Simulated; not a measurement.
MgS in space group P4/nmm (No. 129; Mg on 2c, S on 2a) at seven volumes, DFT-PBE+D3(BJ) with PAW potentials, shape and atoms relaxed at each. One row is withheld.

```tsv
V (Å³/atom)	P (GPa)	gap on the k-mesh (eV)
22.563	0.76	1.28
23.307	0.45	1.40
24.051	0.20	1.51
24.794	0.00	1.62
25.538	-0.17	1.73
26.282	-0.27	1.84
27.026	?	?
```

Q: Fit the shown pressures and predict the withheld one.

A: Third-order Birch–Murnaghan: P = (3/2)B₀(x^(7/2) − x^(5/2))[1 + (3/4)(B′ − 4)(x − 1)] with x = (V₀/V)^(2/3). Least squares on the six rows gives V₀ = 24.788 Å³/atom, B₀ = 5.849 GPa, B′ = 7.06. At V = 27.026, x = 0.9440 and P = -0.37 GPa. The run itself gave -0.41 GPa.

Q: Do the same for the gap.

A: A parabola in y = ln(V/V₀) gives E_g = 1.62 + (3.7)y + (1)y² eV; at y = 0.0864 that is 1.95 eV. The run gave 1.93 eV.

The cell is a constructed one: a structure type filled with these elements; neither database checked (COD, Materials Project) lists it. COD files the formula under space group No. 225. Whether it is the stable phase at ambient conditions was not checked. Symmetry was held in the PBE+D3(BJ) relaxation; its stability against distortions is not shown here.

Potentials: the earlier of the program's two PAW sets.
